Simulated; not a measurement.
Monolayer ZrN4Si2 (MA2Z4 (octahedral core, outer Z over the far inner Z)-type, P-3m1 in the vacuum cell, 7 atoms) under equal strain ε along x and y, atoms relaxed, the unnamed program at the PBE level (PAW). Strained cells keep size and symmetry, so buckling is not allowed; words on stability below refer to the unstrained layer.

| ε (%) | tension xx (N/m) | gap on the k-mesh (eV) |
|---|---|---|
| -4 | -25.70 | 0.42 |
| -2 | ? | ? |
| 0 | -0.01 | 0.99 |
| 2 | 9.91 | 1.19 |
| 4 | 18.09 | 1.33 |

**Question.** Fit the shown tensions and predict the withheld one.

**Answer.** A parabola gives σ = -0.04 + 547.1ε + (-2354)ε² N/m, whose slope estimates C11 + C12. At ε = -0.02 that is -11.92 N/m. The run itself gave -11.83 N/m.

**Question.** Do the same for the gap, with a straight line.

**Answer.** E_g = 0.92 + (11.59)ε eV gives 0.69 eV. The run gave 0.74 eV, so a line does not hold over the range.

The layer was typed in or built on a layer type; whether it exists free-standing was not checked. Symmetry was held in the PBE relaxation; whether a distortion lowers the energy is not shown. The run is not spin-polarised. Spin–orbit coupling is left out wherever it is not named.

Potentials: the later of the program's two PAW sets.
